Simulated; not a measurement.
## AcS (antiNiAs structure)

Method: PBEsol, scalar-relativistic; no spin polarisation; PAW, 600 eV, 8×8×4 k-mesh, Gaussian smearing of 0.05 eV. The datasets are the program's generated set soft_2.

```
Ac S
1.0
     4.20463    0.00000    0.00000
    -2.10232    3.64132    0.00000
     0.00000    0.00000    7.20047
Ac S
2 2
Direct
  0.33333 0.66667 0.25000
  0.66667 0.33333 0.75000
  0.00000 0.00000 0.00000
  0.00000 0.00000 0.50000
```

The structure was built from a prototype; whether the compound forms in it isn't claimed.

The cell has space group P6_3/mmc (read at 0.01 Å). In it the stress is -0.04, -0.04, -0.01, 0.00, 0.00, 0.00 GPa and the largest force component 0.000 eV/Å. Each change below starts from this cell, without further relaxation. Stress is in GPa, positive in compression, in the order xx, yy, zz, yz, xz, xy; energies are counted from the cell above and are free energies with the smearing's entropy, which match forces and stress in a metal.

Problem. What happens when atom 1 (Ac) is moved by 0.20 Å along z?

Solution. The energy changes by 99.6 meV per cell, and the force on it along the shift is -1.099 eV/Å (−F/u = 5.50 eV/Å²). Stress: 0.66, 0.66, 0.41, 0.00, 0.00, 0.00.
```
atom  Fx (eV/Å)     Fy      Fz
 Ac1      0.000  0.000  -1.099
 Ac2      0.000  0.000  -0.021
  S3      0.000  0.000   0.459
  S4      0.000  0.000   0.661
```
In a harmonic crystal the energy would rise by −½F·u = ½ × 5.50 × 0.20² eV = 109.9 meV, close to the run's value; the rest is anharmonic or numerical.

Problem. What stress follows from an engineering strain of -1 % in xx, atoms carried along?

Solution. 1.20, 0.39, 0.61, 0.00, 0.00, 0.00 GPa; the energy changes by 4.0 meV per cell.
| atom | Fx (eV/Å) | Fy | Fz |
| --- | --- | --- | --- |
| Ac1 | 0.000 | -0.037 | 0.000 |
| Ac2 | 0.000 | 0.037 | 0.000 |
| S3 | 0.000 | 0.000 | 0.000 |
| S4 | 0.000 | 0.000 | 0.000 |
The change of the stress over the strain gives a clamped-atom stiffness of about 124 GPa for this component, a secant value that lies under the elastic constant in tension and over it in compression, by several per cent for each per cent of strain.
In a harmonic crystal the energy would rise by V(½Cε² − σ₀ε), with σ₀ the stress of the unstrained cell, = 4.0 meV, which matches.

No spin–orbit coupling, a notable omission for heavy elements.

Run times: 3 timed runs behind this (PBEsol single point; inputs of 4 atoms) needed 4.3 to 9.7 s of wall time each, on 4 threads (processor not recorded). The program was a development build.
